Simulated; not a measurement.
Here is the system:

CdAs$_{2}$:
```
CELL_PARAMETERS angstrom
     -3.97580     3.97580     2.33220
      3.97580    -3.97580     2.33220
      3.97580     3.97580    -2.33220
ATOMIC_POSITIONS crystal
  Cd 0.75000 0.25000 0.50000
  Cd 0.00000 0.00000 0.00000
  As 0.37500 0.56638 0.69138
  As 0.31638 0.12500 0.69138
  As 0.87500 0.68362 0.30862
  As 0.43362 0.62500 0.30862
```

This is the PBEsol-relaxed structure.

Problem. All from plane-wave PAW PBEsol, unless another level is named. Estimate the Bader charges.

Solution. Cd +0.46, As -0.23 e.

Space group I4_122. The first step of the workflow began from a Materials Project structure, measured or hypothetical; the Crystallography Open Database copy checked does not list it. Its standing as an ambient phase is unchecked. Symmetry was held in the PBEsol relaxation; whether a distortion lowers the energy is not shown.

Potentials: the later of the program's two PAW sets.
